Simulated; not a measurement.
Consider the following.

MoIr$_{3}$:
```cif
data_Ir3Mo
_chemical_formula_sum 'Ir3 Mo1'
_space_group_name_H-M_alt 'P 1'
_space_group_IT_number 1
_cell_length_a 3.84714
_cell_length_b 3.84714
_cell_length_c 3.84714
_cell_angle_alpha 90.000
_cell_angle_beta 90.000
_cell_angle_gamma 90.000
loop_
_space_group_symop_operation_xyz
  'x, y, z'
loop_
_atom_site_label
_atom_site_type_symbol
_atom_site_fract_x
_atom_site_fract_y
_atom_site_fract_z
_atom_site_occupancy
Ir1 Ir 0.00000 0.50000 0.50000 1
Ir2 Ir 0.50000 0.50000 0.00000 1
Ir3 Ir 0.50000 0.00000 0.50000 1
Mo1 Mo 0.00000 0.00000 0.00000 1
```

This is the PBEsol-relaxed structure.

Task: All from the unnamed program at the PBEsol level (PAW), unless another level is named. Give the density of states at the Fermi level.

Result: 0.77 states/eV per atom (mean over ±0.08 eV).

Task: What about the formation energy from the elements (no fitted shifts)?

Result: -0.28 eV/atom.

Space group Pm-3m (Cu3Au type). The cell is a constructed one: a structure type filled with these elements; neither database checked (COD, Materials Project) lists it. COD files the formula under space group No. 194. Its standing as an ambient phase is unchecked. The cell was relaxed with PBEsol under the symmetry of its start; whether a distortion lowers the energy is not shown. No spin polarisation was allowed. The references are the lowest solids computed at this level, not always the standard phases. Spin–orbit coupling is left out wherever it is not named.

Potentials: the earlier of the program's two PAW sets. The files were generated under PBE; for other functionals the program regenerates the frozen cores, and for LDA and PBEsol the local potential too.
